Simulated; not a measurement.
HfO2: computed property card

HfO2:
```
CELL_PARAMETERS angstrom
      3.60476     0.00000     0.00000
      0.00000     3.60476     0.00000
      0.00000     0.00000     5.26481
ATOMIC_POSITIONS crystal
  Hf 0.50000 0.50000 0.50000
  Hf 0.00000 0.00000 0.00000
  O  0.00000 0.50000 0.69325
  O  0.00000 0.50000 0.19325
  O  0.50000 0.00000 0.80675
  O  0.50000 0.00000 0.30675
```

Space group P4_2/nmc (No. 137); conventional cell a = 3.6048 Å, b = 3.6048 Å, c = 5.2648 Å, α = 90.00°, β = 90.00°, γ = 90.00°.

Method: plane-wave PAW PBE. Structure relaxed to zero pressure with the same functional. Other levels are named where they apply.

**Cell and energy**

- Volume per atom: 11.40 Å³
- Density: 10.22 g/cm³
- Formation energy from the elements (no fitted shifts): -3.39 eV/atom

**Electronic structure**

Band gap: 4.67 eV (indirect)
Valence-band maximum: at Z
Conduction-band minimum: at Γ
Smallest direct gap on the standard path: 4.73 eV
Electron effective mass: 0.88, 0.88, 1.0 mₑ (principal values)
Electron effective mass with spin–orbit coupling: 0.91, 0.91, 1.0 mₑ (principal values)
Gap with spin–orbit coupling: 4.67 eV

**Mechanics**

Bulk modulus (Birch–Murnaghan fit): 1650 kbar
Pressure derivative B′: 6.3

This is a known high-temperature phase of the composition, computed here at zero pressure and temperature. The PBE relaxation kept the symmetry of its start; its stability against distortions is not shown here. The run is not spin-polarised. The references are the lowest solids computed at this level, not always the standard phases (solids in place of the gases). Scalar-relativistic: spin–orbit coupling is off unless named, which matters more the heavier the elements.

Potentials: the earlier of the program's two PAW sets.
